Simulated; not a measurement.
## NaCNO: what symmetry allows forces and stress to be

```xyz
4
Lattice="4.3952 -4.7443 0.0000 4.3952 4.7443 0.0000 -4.0968 0.0000 4.4049" Properties=species:S:1:pos:R:3 pbc="T T T"
Na    6.5996    0.0000    1.8928
C     0.0546    0.0000    0.1302
N    -0.0455    0.0000    1.2333
O     4.8559    0.0000    3.2207
```

Theory: DFT PBEsol, scalar-relativistic, plane waves, PAW.

Plane waves to 420 eV, a k mesh through Γ of 4×4×6 on the computed 4-atom cell and Gaussian smearing (0.02 eV); no spin polarisation.

This distorted cell has space group Cm, with 2 operations.

Problem. Without a calculation: in which directions can each atom feel a force?

Solution. A force must be left unchanged by every operation that keeps its atom in place, so it lies in the space that those operations leave fixed. Atoms that the group maps onto each other feel forces of one size.
| atom | site symmetry | operations at the site | equivalent to atom | allowed force (Cartesian) |
| --- | --- | --- | --- | --- |
| Na1 | m | 2 | 1 | in the plane normal to (0.00, 1.00, 0.00) |
| C2 | m | 2 | 2 | in the plane normal to (0.00, 1.00, 0.00) |
| N3 | m | 2 | 3 | in the plane normal to (0.00, 1.00, 0.00) |
| O4 | m | 2 | 4 | in the plane normal to (0.00, 1.00, 0.00) |

That leaves 8 independent force components of 12, tied by 2 conditions that the forces sum to zero, so 6 remain. A relaxation in this cell that keeps the symmetry moves the atoms in these directions alone.

Problem. And the stress tensor?

Solution. It must be invariant under the point group, which leaves 4 independent components: yz, xy vanish.

Problem. Do the computed values obey this?

Solution. Yes. Forces (eV/Å):
```
Na1  -0.128   0.000   0.239
C2    1.400   0.000 -14.374
N3   -1.120   0.000   9.745
O4   -0.152   0.000   4.389
```

Stress (GPa, compression positive, xx yy zz yz xz xy): -0.26 -0.12 4.22 0.00 -0.54 0.00. The program imposes the same operations on density, forces and stress, so this confirms the analysis and is no independent test of the calculation.

The cell holds chains, and where no dispersion correction was added their binding is poorly described.

Time and hardware: the PBEsol single point behind this (4 atoms in its input) took 7.2 s of wall time on one thread (processor not recorded). Launch command: `dft run input.yaml --threads 1 --pin off --max-ram 1331MiB --backend cpu --events-out ev --progress --plain --runs-dir out`. The program was a development build.
